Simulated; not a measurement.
A relaxation computed with an electronic-structure code, from input to last step.

```yaml
crystal:
  lattice:
    - [-2.0299358462, 3.5159520217, 0.0]
    - [0.0, 0.0, 4.9113554994]
    - [6.0898075385, 3.5159520217, 0.0]
  atoms:
    - { symbol: Al, position: [0.5, 0.0, 0.5] }
    - { symbol: Ga, position: [0.0, 0.0, 0.0] }
    - { symbol: Ga, position: [0.5, 0.6436645219, 0.1666666667] }
    - { symbol: Al, position: [0.0, 0.6436645219, 0.6666666667] }
    - { symbol: Al, position: [0.0, 0.3563354781, 0.3333333333] }
    - { symbol: Ga, position: [0.5, 0.3563354781, 0.8333333333] }
    - { symbol: Ni, position: [0.5, 0.1439377976, 0.1666666667] }
    - { symbol: Ni, position: [0.0, 0.1439377976, 0.6666666667] }
    - { symbol: Ni, position: [0.0, 0.8560622024, 0.3333333333] }
    - { symbol: Ni, position: [0.5, 0.8560622024, 0.8333333333] }
basis:
  ecutwfc: 420
kpoints:
  mp_grid: { grid: [10, 8, 6] }
hamiltonian:
  xc: pbe
scf:
  occupations: { method: gaussian, width: 0.1 }
output:
  forces: true
  stress: true
  eigenvalues: true
relax:
  adjacent_minimum: "off"
  f_tol: 0.015
  max_steps: 60
  cell: { stress_tol: 0.15 }
```

```bash
dft run input.yaml --threads 2 --pin off --max-ram 5120MiB --backend cpu --events-out ev --progress --plain --runs-dir out
```

Theory: DFT PBE, scalar-relativistic, plane waves, PAW.

Of 4 frames 3 are shown, positions in Å and forces in eV/Å; the SCF threshold varies from step to step. Steps run on the plane waves of an earlier cell, with a Pulay correction in the pressure. The basis is chosen afresh for the last frame, the zero of the energies, and at times for earlier ones too; energy and pressure step there, also at an unchanged geometry. Spin polarisation was left out; whether the Ni atoms would carry moments isn't shown by this run.

```xyz
10
Lattice="-2.0299 3.5160 0.0000 0.0000 0.0000 4.9114 6.0898 3.5160 0.0000" Properties=species:S:1:pos:R:3:forces:R:3 pbc="T T T" step=1 free_energy_over_end_meV_per_atom=1.71 pressure_GPa=-0.32
Al    2.0299    3.5160    0.0000    0.0000    0.0000    0.0000
Ga    0.0000    0.0000    0.0000    0.0000    0.0000    0.0000
Ga    0.0000    2.3440    3.1613    0.1448    0.0836   -0.1556
Al    4.0599    2.3440    3.1613   -0.0473   -0.0273    0.1331
Al    2.0299    1.1720    1.7501    0.0473    0.0273   -0.1331
Ga    4.0599    4.6879    1.7501   -0.1448   -0.0836    0.1556
Ni    0.0000    2.3440    0.7069    0.0922    0.0532    0.0316
Ni    4.0599    2.3440    0.7069   -0.0879   -0.0507    0.0243
Ni    2.0299    1.1720    4.2044    0.0879    0.0507   -0.0243
Ni    4.0599    4.6879    4.2044   -0.0922   -0.0532   -0.0316
10
Lattice="-2.0298 3.5157 0.0000 0.0018 0.0010 4.9108 6.0801 3.5104 0.0029" Properties=species:S:1:pos:R:3:forces:R:3 pbc="T T T" step=2 free_energy_over_end_meV_per_atom=0.49 pressure_GPa=-0.10
Al    2.0252    3.5130    0.0015    0.0000    0.0000    0.0000
Ga    0.0000    0.0000    0.0000    0.0000    0.0000    0.0000
Ga    0.0131    2.3513    3.1471    0.0838    0.0484   -0.0770
Al    4.0513    2.3390    3.1769   -0.0381   -0.0220    0.0625
Al    2.0306    1.1723    1.7368    0.0381    0.0220   -0.0625
Ga    4.0390    4.6757    1.7666   -0.0838   -0.0484    0.0770
Ni    0.0005    2.3441    0.7002    0.0486    0.0280    0.0124
Ni    4.0494    2.3379    0.7186   -0.0457   -0.0264    0.0132
Ni    2.0325    1.1735    4.1951    0.0457    0.0264   -0.0132
Ni    4.0516    4.6830    4.2135   -0.0486   -0.0280   -0.0124
10
Lattice="-2.0303 3.5166 0.0000 -0.0013 -0.0008 4.9129 6.0736 3.5066 -0.0022" Properties=species:S:1:pos:R:3:forces:R:3 pbc="T T T" step=4 free_energy_over_end_meV_per_atom=0.00 pressure_GPa=-0.03
Al    2.0217    3.5116   -0.0011    0.0000    0.0000    0.0000
Ga    0.0000    0.0000    0.0000    0.0000    0.0000    0.0000
Ga    0.0274    2.3602    3.1323   -0.0005   -0.0003   -0.0043
Al    4.0369    2.3307    3.1890    0.0105    0.0061    0.0033
Al    2.0354    1.1752    1.7217   -0.0105   -0.0061   -0.0033
Ga    4.0146    4.6622    1.7784    0.0005    0.0003    0.0043
Ni    0.0019    2.3454    0.6914    0.0024    0.0014   -0.0023
Ni    4.0402    2.3326    0.7252    0.0076    0.0044    0.0022
Ni    2.0321    1.1732    4.1856   -0.0076   -0.0044   -0.0022
Ni    4.0401    4.6769    4.2193   -0.0024   -0.0014    0.0023
```

Time: 99 s on 2 threads of Intel(R) Xeon(R) 6975P-C (Granite Rapids) (shared host), peak memory 1.3 GiB.